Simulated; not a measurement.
CdSe (zinc blende, F-43m) under volume change, the unnamed program at the r²SCAN level (PAW), scaled uniformly.

```json
[
 {"V (Å³/atom)": "26.244", "E − E(relaxed) (meV/atom)": "44.9", "P (GPa)": "6.04", "gap on the k-mesh (eV)": "1.25"},
 {"V (Å³/atom)": "27.109", "E − E(relaxed) (meV/atom)": "18.8", "P (GPa)": "3.68", "gap on the k-mesh (eV)": "1.18"},
 {"V (Å³/atom)": "27.975", "E − E(relaxed) (meV/atom)": "4.5", "P (GPa)": "1.69", "gap on the k-mesh (eV)": "1.11"},
 {"V (Å³/atom)": "28.840", "E − E(relaxed) (meV/atom)": "0.0", "P (GPa)": "0.01", "gap on the k-mesh (eV)": "1.04"},
 {"V (Å³/atom)": "29.705", "E − E(relaxed) (meV/atom)": "…", "P (GPa)": "…", "gap on the k-mesh (eV)": "…"},
 {"V (Å³/atom)": "30.570", "E − E(relaxed) (meV/atom)": "14.9", "P (GPa)": "-2.63", "gap on the k-mesh (eV)": "0.91"},
 {"V (Å³/atom)": "31.435", "E − E(relaxed) (meV/atom)": "…", "P (GPa)": "…", "gap on the k-mesh (eV)": "…"}
]
```

### Question
What belongs in the gaps?

### Answer

- 31.435, E − E(relaxed) (meV/atom): 32.0
- 31.435, P (GPa): -3.65
- 31.435, gap on the k-mesh (eV): 0.85
- 29.705, E − E(relaxed) (meV/atom): 3.9
- 29.705, P (GPa): -1.42
- 29.705, gap on the k-mesh (eV): 0.97

### Question
What does a third-order Birch–Murnaghan fit give for V₀, B₀ and B′?

### Answer
V₀ = 28.84 Å³/atom, B₀ = 51.5 GPa, B′ = 4.6.

### Question
How does the gap respond to pressure near equilibrium?

### Answer
dE_g/d ln V ≈ -2.2 eV, so dE_g/dP = −(dE_g/d ln V)/B₀ ≈ 43 meV/GPa (for the gap sampled on this mesh).

The cell was relaxed with r²SCAN under the symmetry of its start. Spin–orbit coupling is left out wherever it is not named.

Potentials: the later of the program's two PAW sets.
